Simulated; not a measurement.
MgSe (wurtzite)

```yaml
crystal:
  lattice:
    - [4.22009, 0.00000, 0.00000]
    - [-2.11005, 3.65471, 0.00000]
    - [0.00000, 0.00000, 6.78303]
  atoms:
    - { symbol: Mg, position: [0.66667, 0.33333, 0.49761] }
    - { symbol: Mg, position: [0.33333, 0.66667, 0.99761] }
    - { symbol: Se, position: [0.66667, 0.33333, 0.87739] }
    - { symbol: Se, position: [0.33333, 0.66667, 0.37739] }
```

The slice is a (1 -1 0 0) plane (indices of the conventional cell) through the point (0.333, 0.667, 0.377) (fractional), spanned by u = [110] and v = [001] in vectors of this cell: u (4.22 Å) and v (6.78 Å, at 90° to u). It covers one period; positions are fractions (u, v).

The numbers are results of PBEsol (plane waves to 420 eV, PAW, scalar-relativistic), not measurements. k mesh 9×9×5. Inside the PAW spheres the values are not all-electron values, and peaks at nuclei hang on which shells count as valence. MgSe was relaxed with its symmetry unable to fall. This structure of MgSe comes from the Materials Project and wasn't matched to a measured cell, so whether it has been observed is unchecked; the measured ambient cells at hand have space group No. 225.

**Question.** Around which element is the density of the highest valence band (whole band, smooth part) largest on this plane?

**Answer.** Se. Mean over a disc round each atom, of radius 0.45 times the shortest bond: Se 0.098, Mg 0.008 e/Å³.

**Question.** What is the ELF at the density minimum of the shortest Mg–Se line in this plane (2.58 Å)?

**Answer.** 0.2.

**Question.** The ELF has a maximum in the middle third of the Mg–Se line. Where, and how high?

**Answer.** 0.85, 1.5 Å from Mg.

**Question.** Predict the map of the electrostatic potential energy of an electron, from the cell's mean on the slice.

**Answer.** 
```
|xxxxxxxx  ++##%%%%%%%%##++  xxxxxx|
|xxxxxxxx..##%%@@@@@@@@%%##..xxxxxx|
|xxxxxx  ++%%@@@@@@@@@@@@%%++  xxxx|
|xx    ==##%%@@@@@@@@@@@@%%##==    |
|::--==**%%@@@@@@@@@@@@@@@@%%**==--|
|..::--++##%%@@@@@@@@@@@@%%##++--::|
|xxxx  ::++##%%@@@@@@@@%%##++::  xx|
|xxxxxxxx--**%%@@@@@@@@%%**--xxxxxx|
|xxxxxxxx  ++##%%@@@@%%##++  xxxxxx|
|xxxxxxxx  ==##%%%%%%%%##==  xxxxxx|
|xxxxxxxxxx==**########**==xxxxxxxx|
|xxxxxxxx  ==************==  xxxxxx|
|xxxxxxxx::++****++++****++::xxxxxx|
|xxxxxx..==******++++******==..xxxx|
|    ::++**####**++++**####**++::  |
|==++**##%%%%%%########%%%%%%##**++|
|####%%%%@@@@%%%%%%%%%%%%@@@@%%%%##|
|%%%%@@@@@@@@@@@@%%%%@@@@@@@@@@@@%%|
|@@@@@@@@@@@@@@@@%%%%@@@@@@@@@@@@@@|
|@@@@@@@@@@@@%%%%%%%%%%%%@@@@@@@@@@|
|@@@@@@@@@@%%%%########%%%%@@@@@@@@|
|%%%%%%@@%%%%##**++++**##%%%%@@%%%%|
|++++**##%%##**++====++**##%%##**++|
|xx  ..++****++==----==++****++..  |
|xxxxxx  ==**++==----==++**==  xxxx|
|xxxxxxxx..++**++====++**++..xxxxxx|
|xxxxxxxx  ++****++++****++  xxxxxx|
|xxxxxxxxxx++############++xxxxxxxx|
```
Scale: ten equal steps from -3.00 (start of ' ') to 5.74 (end of '@'), in the order ' .:-=+*#%@'. Values: electrostatic potential energy of an electron, from the cell's mean, in eV. The map has 17 points along u (two characters each, u = 0 at the left) and 28 along v (v = 0 in the bottom row). Points within 1 Å of a nucleus are blanked (x), as the pseudised field means little there. Values under -3 eV are set to -3. The zero, the cell's mean, hangs on the PAW cores.
